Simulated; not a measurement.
TaN (P-6m2), relaxed and computed with several functionals (plane waves, PAW).

| functional | a (Å) | c (Å) | V (Å³/atom) | ΔH_f (eV/atom) | B₀ by P(V) fit (GPa) | K_Hill (GPa) | G_Hill (GPa) | highest Γ mode, no LO–TO term (cm⁻¹) | Θ_D (K) |
|---|---|---|---|---|---|---|---|---|---|
| LDA | 2.907 | 2.852 | 10.43 | -1.51 | 380 | 381 | 265 | 569 | 623 |
| PBEsol | 2.924 | 2.870 | 10.63 | -1.33 | 362 | 363 | 256 | 555 | 614 |
| r²SCAN | 2.936 | 2.885 | 10.77 | -1.33 | 359 | 360 | 258 | 549 | 618 |

Not the usual ambient phase: TaN, P-6m2 (Ta on 1b, N on 1e). All cells were relaxed under the symmetry of their starts (and spin orders); stability against distortions was not tested throughout. Rows with no word on spin ran without spin polarisation. Spin–orbit coupling is left out wherever it is not named.

Potentials: the earlier of the program's two PAW sets. The files were generated under PBE; for other functionals the program regenerates the frozen cores, and for LDA and PBEsol the local potential too.

The program is a plane-wave DFT code.

Formation energies count from the lowest solids of the elements computed at the same level, not from gases.
